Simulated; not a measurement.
The calculation used DFT PBE, scalar-relativistic, plane waves, PAW. All cells share a 420 eV cutoff and Γ-centred k meshes spaced at most about 0.3 Å⁻¹ (about 0.25 or finer for metals, 2π included). Collinear spin in cells that started with moments and kept them past the coarse steps, no spin elsewhere.

All energies are static (0 K, no zero-point motion).

Two forms of Na₂FeO₃ were relaxed alike.

A. (site moments Fe 2.8; O -0.2 μB)

```
Na Fe O
1.0
     4.15066    0.00000    0.00000
     0.00000    4.15066    0.00000
     0.00000    0.00000    4.41848
Na Fe O
2 1 3
Direct
  0.50000 0.00000 0.00000
  0.00000 0.50000 0.00000
  0.00000 0.00000 0.50000
  0.50000 0.00000 0.50000
  0.00000 0.50000 0.50000
  0.50000 0.50000 0.50000
```

B. (site moments Fe 2.9; O 0.1 (×2) μB)

```
Na Fe O
1.0
    -2.08126    2.08126    4.42478
     2.08126   -2.08126    4.42478
     2.08126    2.08126   -4.42478
Na Fe O
2 1 3
Direct
  0.75000 0.25000 0.50000
  0.25000 0.75000 0.50000
  0.00000 0.00000 0.00000
  0.50000 0.00000 0.50000
  0.00000 0.50000 0.50000
  0.50000 0.50000 0.00000
```

Question: Which would you expect to be lower, and how large is the difference?

Answer: A is lower, by 9 meV/atom. A has space group P4/mmm (No. 123), 12.7 Å³/atom and no gap on its mesh; B has space group I4/mmm (No. 139), 12.8 Å³/atom and no gap. Counting O atoms around Fe and Na (those within 1.25 times the shortest such distance or 1.15 times the sum of covalent radii), A and B both have Na 2, Fe 4. Both come from invented guesses.

For metals, differences of a few meV/atom aren't resolved. In such compounds of Fe a zero gap at this level may well be an artefact, since no Hubbard U is applied. The magnetic state reached may not be the lowest. Cells relaxed within their symmetry can be saddle points. Some types were kept out of the candidates beforehand, so the set may lack a known form.

Cost: of two of the runs behind this (PBE cell relaxation; inputs of 6 atoms), the shorter needed 3 min of wall time and the longer 4.7 min, on one thread of Intel Xeon Platinum 8259CL (Skylake/Cascade Lake). Launch command: `dft run input.yaml --threads 1 --pin off --max-ram 2560MiB --backend cpu --events-out ev --progress --plain --runs-dir out`. The hosts were shared, and the program was a development build.
